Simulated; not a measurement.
Input file of a DFT run on RaTe with the program:

```yaml
crystal:
  lattice:
    - [0.0, 3.7501221252, 3.7501221252]
    - [3.7501221252, 0.0, 3.7501221252]
    - [3.7501221252, 3.7501221252, 0.0]
  atoms:
    - { symbol: Ra, position: [0.5, 0.5, 0.5] }
    - { symbol: Te, position: [0.0, 0.0, 0.0] }
basis:
  ecutwfc: 600
  ecutrho_ratio: 5
kpoints:
  mp_grid: { grid: [8, 8, 8] }
hamiltonian:
  xc: pbe
scf:
  occupations: { method: gaussian, width: 0.05 }
output:
  forces: true
  stress: true
  eigenvalues: true
```

The start was a prototype's sites filled with these elements, not a measured cell.

Problem. Before reading the output: what should come out?

Solution. Pressure -2.0 GPa, gap on the mesh 2.01 eV (PBE, scalar-relativistic).

Output, machine lines left out:

```
Pseudopotentials: kind: paw
Pseudopotential: Ra, paw, valence charge 20, recommended cutoff 540 eV (normal), Ra.paw
Pseudopotential: Te, paw, valence charge 16, recommended cutoff 420 eV (normal), Te.paw
Crystal: 2 atoms, lattice volume = 105.479 Å³
Basis set: ecut = 600 eV, 3527 PW (Γ), exchange–correlation on 96×96×96 points (8 copies of the dense FFT grid, shifted against one another)
Bands: 22, of which v1, the nominal top of the filled ones, is band 18 counted from 1 (17 counted from 0)
Symmetry: 48 space group operations
Space group: Fm-3m (ITA 225), of the structure as read, at distance tolerance 4.7e-5 Å
k-points: 29 of 512
Initial density: superposition of atomic densities (chi_scale 0.1, normalization cell, long waves kept (reshape's long-wave potential 0.00 eV rms))
Initial wavefunctions: pseudopotential atomic-orbital guess
Functional: x = pbe(κ = 0.804, μ = 0.21951), c = pbe(β = 0.06672)
```

SCF trace (energy estimate counted from the last row):
| iteration | ΔE (eV) | density residual (eV) |
| --- | --- | --- |
| 1 | -1.211 | 3.17e0 |
| 2 | -0.088 | 3.84e-1 |
| 3 | 0.005 | 3.95e-2 |
| 4 | 7.8e-04 | 9.14e-4 |
| 5 | 7.5e-05 | 2.36e-5 |
| 6 | 1.0e-06 | 5.86e-7 |
| 7 | 0.000 | 1.07e-8 |

```
SCF 1 converged in 7 iterations: F = -22341.469029 eV  dr2 = 1.07e-8
SCF converged after 7 iterations
Free energy (F): -22341.469029 eV
E sigma→0 (E₀):  -22341.469029 eV
Fermi energy:    6.899118 eV
--- Forces (eV/Å), atoms counted from 1 ---
  atom   1  Ra     0.00000000     0.00000000     0.00000000
  atom   2  Te     0.00000000     0.00000000     0.00000000
--- Stress (GPa, compression-positive) ---
       -2.043848       0.000000       0.000000
        0.000000      -2.043848       0.000000
        0.000000       0.000000      -2.043848
  P = ⅓ Tr σ = -2.0438 GPa (-20.438 kbar)
--- Band table (eV; the first three rows and the last of 29) ---
  k-point 0: bands = ["-57.3290", "-57.3290", "-57.3290", "-57.3226", "-57.3226", "-28.8362", "-28.8362", "-28.8307", "-28.8307", "-28.8307", "-23.2646", "-4.9198", "-4.9198", "-4.9198", "-3.2372", "5.8946", "5.8946", "5.8946", "7.9022", "9.2307", "9.2307", "9.2307"]
  k-point 1: bands = ["-57.3290", "-57.3290", "-57.3290", "-57.3226", "-57.3226", "-28.8362", "-28.8362", "-28.8307", "-28.8307", "-28.8307", "-23.2640", "-4.9881", "-4.9214", "-4.9214", "-3.1417", "5.4552", "5.7548", "5.7548", "8.4441", "9.2806", "9.3954", "9.3954"]
  k-point 2: bands = ["-57.3290", "-57.3290", "-57.3290", "-57.3226", "-57.3226", "-28.8362", "-28.8362", "-28.8307", "-28.8307", "-28.8307", "-23.2628", "-5.1303", "-4.9251", "-4.9251", "-2.9314", "4.7715", "5.4709", "5.4709", "9.0633", "9.8540", "9.8540", "9.9375"]
  k-point 28: bands = ["-57.3290", "-57.3290", "-57.3290", "-57.3226", "-57.3226", "-28.8363", "-28.8362", "-28.8307", "-28.8307", "-28.8307", "-23.2596", "-5.0599", "-5.0354", "-5.0354", "-2.9196", "4.9180", "5.3008", "5.3008", "9.5418", "9.5418", "10.2430", "11.0287"]
```

It took about 13 core-seconds on a shared host.

Kohn–Sham gaps of semilocal functionals lie under measured ones, often by a third or more. Scalar-relativistic only: spin–orbit splittings of the heavy atoms' levels are missing.
